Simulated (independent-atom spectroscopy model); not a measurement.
Model calculation of the angle-resolved photoelectron peak ratio of a uniform film on a substrate, with effective attenuation lengths from TPP-2M inelastic mean free paths (nominal band gaps) corrected for elastic scattering by the single-scattering albedo, Dirac-Hartree-Slater cross sections, magic-angle geometry in the dipole approximation. Angles are from the surface normal. Film Si₃N₄ (2.81 g/cm³) on SrTiO₃ (5.12 g/cm³), photon energy 1486.7 eV, peaks N 1s (film) and O 1s (substrate).

Attenuation lengths: 2.35 nm for the film peak in the film, 2.10 nm for the substrate peak in the film and 1.58 nm in the substrate.

Question: The model is R = R∞·[1 − exp(−d/(L_f cos θ))]/exp(−d/(L_s cos θ)), with L_f and L_s the lengths of the film and substrate peaks in the film, and R∞ = 0.8744 the ratio of the two bulk signals. How thick is the film?

```
emission angle (°)  film/substrate ratio
                 0                 0.416
                10                 0.424
                20                 0.449
                30                 0.498
                40                 0.585
                45                 0.651
                50                 0.741
                55                 0.871
```

Answer: d = 0.88 nm. At normal emission 1 − exp(−d/L_f) = 0.313 and exp(−d/L_s) = 0.658, which gives R ≈ 0.416.
